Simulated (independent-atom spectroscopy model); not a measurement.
Model calculation of the angle-resolved photoelectron peak ratio of a uniform film on a substrate, with effective attenuation lengths from TPP-2M inelastic mean free paths (nominal band gaps) corrected for elastic scattering by the single-scattering albedo, Dirac-Hartree-Slater cross sections, magic-angle geometry in the dipole approximation. Angles are from the surface normal. Film GaP (3.66 g/cm³) on GaAs (5.32 g/cm³), photon energy 5414.7 eV, peaks P 1s (film) and As 2p3/2 (substrate).

Attenuation lengths: 5.59 nm for the film peak in the film, 6.81 nm for the substrate peak in the film and 6.23 nm in the substrate.

Question: The model is R = R∞·[1 − exp(−d/(L_f cos θ))]/exp(−d/(L_s cos θ)), with L_f and L_s the lengths of the film and substrate peaks in the film, and R∞ = 1.030 the ratio of the two bulk signals. How thick is the film?

```csv
emission angle (°),film/substrate ratio
0,1.10
10,1.13
20,1.20
30,1.34
40,1.59
45,1.78
50,2.06
55,2.46
```

Answer: d = 4.5 nm. At normal emission 1 − exp(−d/L_f) = 0.553 and exp(−d/L_s) = 0.516, which gives R ≈ 1.10.
